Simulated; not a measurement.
Relaxed structure of B(CH3)3 on the (100) surface of InP, one molecule per 59.8 Å² (the molecule's atoms stand last):

```
CELL_PARAMETERS angstrom
7.73375 0.00000 0.00000
0.00000 7.73375 0.00000
0.00000 0.00000 26.97098
ATOMIC_POSITIONS crystal
In 0.25000 0.25000 0.29662
In 0.25000 0.75000 0.29662
In 0.75000 0.25000 0.29662
In 0.75000 0.75000 0.29662
P 0.50000 0.50000 0.29662
P 0.50000 0.00000 0.29662
P 0.00000 0.50000 0.29662
P 0.00000 0.00000 0.29662
In 0.50028 0.50017 0.39911
In 0.49991 0.00026 0.39914
In 0.00001 0.50051 0.39899
In 0.00028 0.00043 0.39903
P 0.74998 0.75062 0.39729
P 0.75007 0.25006 0.39733
P 0.25033 0.75032 0.39760
P 0.25026 0.25040 0.39763
In 0.74973 0.75085 0.49732
In 0.74964 0.24995 0.49736
In 0.24976 0.75003 0.49750
In 0.24983 0.25085 0.49753
P 0.99949 0.00262 0.50145
P 0.99972 0.50264 0.50165
P 0.49939 0.99817 0.50212
P 0.50105 0.49845 0.50155
C 0.18206 0.50682 0.62504
B 0.97929 0.51014 0.61842
C 0.87401 0.33569 0.62184
C 0.88040 0.68835 0.62155
H 0.24583 0.39090 0.61011
H 0.20720 0.50487 0.66545
H 0.24956 0.62170 0.61080
H 0.93987 0.22309 0.60561
H 0.74156 0.34412 0.60710
H 0.85917 0.30567 0.66176
H 0.94933 0.79784 0.60457
H 0.74675 0.68446 0.60749
H 0.86902 0.72096 0.66142
```

All numbers below come from DFT PBE+D3(BJ), scalar-relativistic, plane waves, PAW. Plane waves to 420 eV, a k mesh through Γ of 3×3×1 on the computed 37-atom cell and Gaussian smearing (0.10 eV); no spin polarisation. A dipole correction removes the field between periodic images along c.

The slab and the molecular layer are also computed alone at these places.

**Question.** How does the adsorption energy per molecule split into interaction and deformation?

**Answer.** E_ads = -0.479 eV: interaction of the rigid parts -0.505 eV, deformation of the slab +0.010 eV, deformation of the molecule with its lateral interactions +0.017 eV.

**Question.** How much charge moves across the plane at z = 14.92 Å, midway between slab and molecule?

**Answer.** No net charge (under 0.01 e); half the integral of |Δρ| is 0.11 e.

The reference crystal is the rock-salt form of InP, which isn't its usual structure.

Wall time of the runs, where recorded: PBE+D3(BJ) cell relaxation (2 atoms), 4.3 s; PBE+D3(BJ) single point (3 runs, 13 to 37 atoms), 5.3 to 28 s each; PBE+D3(BJ) relaxation (4 runs, 13 to 37 atoms), 66 s to 22 min each. They ran on 4 threads of various Arm Neoverse and Intel Xeon processors. Launch command of the longest: `dft run input.yaml --threads 4 --pin off --max-ram 12288MiB --backend cpu --events-out ev --progress --plain --runs-dir out`. This isn't a like-for-like benchmark. The hosts were shared, so the times are rough. The program was a development build.
